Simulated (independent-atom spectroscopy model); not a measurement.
Calculated thin-foil intensities (RBEB ionisation, xraylib yields and rates) for an ideal detector. Only a fixed set of main lines is modelled (Kα, Kβ; from Sc Lℓ, Lη, Lα, Lβ1-4,6,15, Lγ1-3; from Gd Mα and Mβ, which are rough), and Siegbahn partners within 80 eV are merged at their weighted mean. Lines under 0.5 % are left out. Conditions: 200 keV beam, spectrum up to 20 keV.

Task: Which composition gives this spectrum?

| energy (keV) | relative intensity |
| --- | --- |
| 1.037 | 4.9 |
| 1.068 | 1.9 |
| 1.188 | 100.0 |
| 1.219 | 42.3 |
| 1.291 | 5.5 |
| 2.121 | 51.4 |
| 2.203 | 27.6 |
| 5.177 | 2.6 |
| 5.817 | 0.76 |
| 5.843 | 63.4 |
| 6.438 | 4.2 |
| 6.457 | 28.1 |
| 6.571 | 6.1 |
| 6.617 | 0.60 |
| 6.844 | 10.6 |
| 7.484 | 4.9 |
| 7.784 | 2.5 |
| 8.494 | 1.7 |
| 9.628 | 3.5 |
| 9.713 | 30.6 |
| 9.876 | 84.0 |
| 10.980 | 12.0 |
| 11.205 | 1.6 |
| 11.443 | 12.1 |
| 11.583 | 6.3 |
| 11.610 | 1.8 |
| 13.382 | 2.4 |

In this model the signal per atom, relative to the largest, is 0.649 for the peak at 1.188, 1.00 for the peak at 2.121, 0.617 for the peak at 5.843.

A. Eu₂Ge₂Au₃
B. Eu₂Ge₃Au
C. EuGe₂Au₂
D. EuGeAu

Result: B. Assignments: 1.037 Ge Lℓ, 1.068 Ge Lη, 1.188 Ge Lα1,2, 1.219 Ge Lβ1, 1.291 Ge Lβ3,4, 2.121 Au Mα1,2, 2.203 Au Mβ, 5.177 Eu Lℓ, 5.817 Eu Lη, 5.843 Eu Lα1,2, 6.438 Eu Lβ4, 6.457 Eu Lβ1, 6.571 Eu Lβ3, 6.617 Eu Lβ6, 6.844 Eu Lβ2,15, 7.484 Eu Lγ1, 7.784 Eu Lγ2,3, 8.494 Au Lℓ, 9.628 Au Lα2, 9.713 Au Lα1, 9.876 Ge Kα1,2, 10.980 Ge Kβ1,3, 11.205 Au Lβ4, 11.443 Au Lβ1, 11.583 Au Lβ2,15, 11.610 Au Lβ3, 13.382 Au Lγ1. Intensity over signal per atom gives Ge 100.0/0.649 ≈ 150, Au 51.4/1.00 ≈ 51, Eu 63.4/0.617 ≈ 100, in the ratio 3 : 1 : 2.
